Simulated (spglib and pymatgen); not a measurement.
Film: Al3V, I4/mmm (No. 139), a = b = 3.7414 Å, c = 8.2380 Å, α = β = γ = 90.00°.

Substrate: TiO2, P4₂/mnm (No. 136), a = b = 4.5998 Å, c = 2.9592 Å, α = β = γ = 90.00°; face (100).

Problem. How well do low-index faces of Al3V match TiO2 (100)? Give a small common cell within about 3 % in length and 1 % in angle.

Solution. Several could match; the one computed here: lattice matching after Zur and McGill, cells up to 250 Å², about 3 % in length and 1 % in angle, strain as put on the film; geometry alone, chemistry at the interface ignored.

```csv
film face,film meshes,substrate meshes,area (Å²),side 1 (Å),side 2 (Å),angle (°),strain 1 (%),strain 2 (%)
(001),8,8,108.9,7.50,14.99,75.7,+0.2,-2.8
(100),4,9,122.5,8.88,14.11,77.9,-1.9,+1.4
(110),6,10,136.1,10.00,14.11,74.7,+2.1,+1.9
(101),8,10,136.1,9.20,14.80,90.0,+1.7,-1.1
```

TiO2: The structure is the DFT-relaxed one (GGA, GGA+U or r2SCAN) of Materials Project entry mp-2657.

The structure is the DFT-relaxed one (GGA, GGA+U or r2SCAN) of Materials Project entry mp-2554. (spglib and pymatgen; tolerance 0.01 Å.)
